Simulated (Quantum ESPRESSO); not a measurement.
**Electric field gradients in RbMgF₃ (changed cell)**

```
CELL_PARAMETERS angstrom
      4.07721     0.00000     0.00000
      0.00000     4.07721     0.00000
      0.00000     0.00000     4.01636
ATOMIC_POSITIONS crystal
  Rb 0.00000 0.00000 0.00000
  Mg 0.50000 0.50000 0.50000
  F  0.00000 0.50000 0.50000
  F  0.50000 0.00000 0.50000
  F  0.50000 0.50000 0.00000
```
The cell was made here from a computed Materials Project entry: strained by -1 % along the cube axis and by +0.5 % across it, atoms relaxed (PBE without dispersion, pw.x of a modified build of Quantum ESPRESSO, symmetry kept). The parent is RbMgF3 in Pm-3m; whether this form has been observed was not checked. Stability against distortions was not tested.

Computed: field gradients by the PAW reconstruction of the field gradient on a scalar-relativistic PBE ground state (Quantum ESPRESSO, JTH datasets), 22.5 Ha, k-mesh 6×6×6 through Γ.

| site | site symmetry | Vzz (a.u.) | η_Q | ∣C_Q∣ (MHz) |
|---|---|---|---|---|
| Rb (atom 1) | 4/mmm | under 0.02 | – | under 1.3 (⁸⁵Rb) |
| Mg (atom 2) | 4/mmm | -0.037 | 0.00 | 1.74 (²⁵Mg) |
| F1 (atoms 3, 4) | mmm | 0.571 | 0.03 | – |
| F2 (atom 5) | 4/mmm | 0.557 | 0.00 | – |

Quadrupole moments taken as inputs (sizes, barn, from the tables of PySCF and pymatgen): ⁸⁵Rb 0.276, ²⁵Mg 0.199.

Convention: |Vzz| is the largest principal value, η_Q = (Vxx − Vyy)/Vzz, |C_Q| = |eQVzz/h|. Cores are frozen. Against all-electron runs on small test molecules, this scheme's |Vzz| missed by −6 to +4 % (−29 % in KF) on F. Mg had no test against all-electron runs.
